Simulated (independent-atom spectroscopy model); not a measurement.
X-ray reflectivity of TiO₂ / SiC / Si

Model calculation of the specular X-ray reflectivity by Parratt recursion with Névot-Croce roughness and Henke factors; no beam divergence or background; θ is the grazing angle of incidence, not 2θ. Photon energy 6930.3 eV; layers from the top.

```
layer  density (g/cm³)  thickness (nm)  roughness of its top (nm)
 TiO₂             4.17            2.55                       0.71
  SiC             2.88              25                       0.72
   Si             2.33       substrate                       0.14
```

(θ (°), log₁₀ R): (0.090, -0.01), (0.130, -0.02), (0.170, -0.03), (0.210, -0.04), (0.250, -0.06), (0.290, -0.23), (0.330, -1.05), (0.370, -1.15), (0.410, -1.32), (0.450, -1.76), (0.490, -1.84), (0.530, -1.81), (0.570, -2.01), (0.610, -2.30), (0.650, -2.34), (0.690, -2.30), (0.730, -2.43), (0.770, -2.69), (0.810, -2.80), (0.850, -2.73), (0.890, -2.78), (0.930, -3.00), (0.970, -3.22), (1.010, -3.19), (1.050, -3.15), (1.090, -3.28), (1.130, -3.56), (1.170, -3.69), (1.210, -3.59), (1.250, -3.61), (1.290, -3.84), (1.330, -4.15), (1.370, -4.13), (1.410, -4.02), (1.450, -4.12), (1.490, -4.48), (1.530, -4.78), (1.570, -4.56), (1.610, -4.48), (1.650, -4.71), (1.690, -5.29), (1.730, -5.29), (1.770, -4.94), (1.810, -4.98), (1.850, -5.44), (1.890, -6.35), (1.930, -5.52), (1.970, -5.30), (2.010, -5.53), (2.050, -6.52), (2.090, -6.25), (2.130, -5.65), (2.170, -5.65), (2.210, -6.16), (2.250, -7.75), (2.290, -6.07), (2.330, -5.82), (2.370, -6.02), (2.410, -6.95), (2.450, -6.75)

The reflectivity stays below one half from 0.33° on. Away from its ends the grid shows 12 minima deeper than 0.02 in log₁₀ R, and log₁₀ R is -6.7 at 2.45°.
